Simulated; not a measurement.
Ta$_{3}$Sn:
```
Ta3Sn
1.0
    0.00000     3.31695     3.31695
    3.31695     0.00000     3.31695
    3.31695     3.31695     0.00000
Sn Ta
1 3
Direct
  0.00000   0.00000   0.00000
  0.50000   0.50000   0.50000
  0.25000   0.25000   0.25000
  0.75000   0.75000   0.75000
```

Relaxed with PBEsol. Special points in fractions of this cell's reciprocal vectors: Γ (0.000, 0.000, 0.000); X (0.500, 0.000, 0.500); U (0.625, 0.250, 0.625); K (0.375, 0.375, 0.750); L (0.500, 0.500, 0.500); W (0.500, 0.250, 0.750).

Q: List the band energies nearest the Fermi level at these points for PBEsol in a plane-wave PAW code.

A: In eV from the Fermi level; about four levels below and three above (degenerate sets whole), none deeper than 8.9 eV; points with the same levels are listed once.

```csv
k,below,above
Γ,-3.29 -3.29 -0.87 -0.87 -0.87,0.25 2.63 2.63 2.63
X,-2.33 -2.33 -1.61 -1.33 -1.33,0.44 0.65 0.65
U,-1.83 -1.52 -0.98 -0.59,0.04 0.25 1.16
L,-1.69 -1.69 -0.86 -0.86 -0.59,0.43 0.43 2.87 2.87
W,-1.61 -1.61 -1.14 -0.24 -0.24,0.22 1.51 2.10
```

Space group Fm-3m. A made-up cell: these elements were put on the sites of a structure type; neither database checked (COD, Materials Project) lists it. COD files the formula under space group No. 223, so this cell is another polymorph or a model. Whether it is the stable phase at ambient conditions was not checked. The cell was relaxed with PBEsol under the symmetry of its start. At this level the phase is mechanically unstable. No spin polarisation was allowed. Spin–orbit coupling is left out wherever it is not named.

Potentials: the earlier of the program's two PAW sets. The files were generated under PBE; for other functionals the program regenerates the frozen cores, and for LDA and PBEsol the local potential too.
